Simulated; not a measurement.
## Sn2Ir: stiffness from a series of strains

```yaml
crystal:
  lattice:
    - [0.00000, 3.16900, 3.16900]
    - [3.16900, 0.00000, 3.16900]
    - [3.16900, 3.16900, 0.00000]
  atoms:
    - { symbol: Sn, position: [0.25000, 0.25000, 0.25000] }
    - { symbol: Sn, position: [0.75000, 0.75000, 0.75000] }
    - { symbol: Ir, position: [0.00000, 0.00000, 0.00000] }
```

Atoms are numbered in the order listed.

The cell is COD entry 9009019, as deposited and not checked against the literature; nothing was relaxed.

Spin polarisation is left out, and whether a magnetic state lies lower isn't shown here.

No spin–orbit coupling, which matters for the heavy atoms here.

All numbers below come from DFT, LDA, all-electron LAPW, scalar-relativistic.

Sampling and basis: a Γ-centred 10×10×10 k mesh, Fermi–Dirac smearing of 0.03 eV, basis error target 1 meV/atom, no spin polarisation.

The strain is applied along the Cartesian axes of the cell as listed (the other components stay zero). Fractional coordinates are held (clamped ions).

σ is the change of stress from the unstrained cell, whose pressure is -2.14 GPa (positive in compression); in σ tension is positive, so slopes are stress–strain coefficients at that pressure. In a metal the k mesh adds noise.

Only quantities that a quadratic follows smoothly over the whole series are listed; rougher ones are left out.

```
    εzz  σzz (GPa)  σxx (GPa)
-0.0200      -3.63      -2.14
 0.0000       0.00       0.00
 0.0100       1.69       0.98
 0.0200       3.32       1.90
```

(1) Fit the series and read off the stiffness at zero strain.

(2) One run, at εzz = -0.0100, is withheld. Predict its row.

## Answers

(1) Least-squares fits y = p0 + p1 x + p2 x² to the rows give σzz (GPa): p1 = 174, p2 = -380; σxx (GPa): p1 = 101, p2 = -300. So C11 = 174 GPa and C12 = 101 GPa, which gives B = (C11 + 2 C12)/3 = 125 GPa.

(2) The fits give -1.78, -1.04; the run gave -1.74, -1.04.

Cost: 5 timed runs behind this (inputs of 3 atoms) took 71 to 82 s of wall time each (median 77 s), on one thread of Arm Neoverse V2. Launch command: `dft run input.yaml --threads 1 --pin off --max-ram 4096MiB --backend cpu --events-out ev --progress --plain --runs-dir out`. The hosts were shared, so the times are rough. The program was a development build.
